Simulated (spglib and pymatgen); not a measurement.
An unreduced description of a crystal follows.

```cif
data_Ni6Si2
_chemical_formula_sum 'Ni6 Si2'
_space_group_name_H-M_alt 'P 1'
_space_group_IT_number 1
_cell_length_a 4.89847
_cell_length_b 4.89846
_cell_length_c 4.89847
_cell_angle_alpha 120.000
_cell_angle_beta 60.000
_cell_angle_gamma 120.000
loop_
_space_group_symop_operation_xyz
  'x, y, z'
loop_
_atom_site_label
_atom_site_type_symbol
_atom_site_fract_x
_atom_site_fract_y
_atom_site_fract_z
_atom_site_occupancy
Ni1 Ni 0.24873 0.30082 0.75193 1
Ni2 Ni 0.74873 0.30082 0.75193 1
Ni3 Ni 0.24873 0.80082 0.75193 1
Ni4 Ni 0.24873 0.80082 0.25193 1
Ni5 Ni 0.74873 0.30082 0.25193 1
Ni6 Ni 0.74873 0.80082 0.25193 1
Si1 Si 0.24873 0.30082 0.25193 1
Si2 Si 0.74873 0.80082 0.75193 1
```

### Question
Reduce this cell to its standard setting and name the space group.

### Answer
Cubic, point group m-3m, Pearson symbol cP4, Cu3Au type structure; the primitive cell holds 4 atoms. Sites, in one of the equivalent choices of origin:

Space group Pm-3m (No. 221); a = b = c = 3.464 Å, α = β = γ = 90.00°

| atom | site | symmetry | x | y | z |
|---|---|---|---|---|---|
| Si | 1a | m-3m | 0.0000 | 0.0000 | 0.0000 |
| Ni | 3c | 4/mm.m | 0.0000 | 0.5000 | 0.5000 |

Structure: Materials Project mp-828, relaxed with DFT. Worked out with spglib and pymatgen to 0.01 Å.
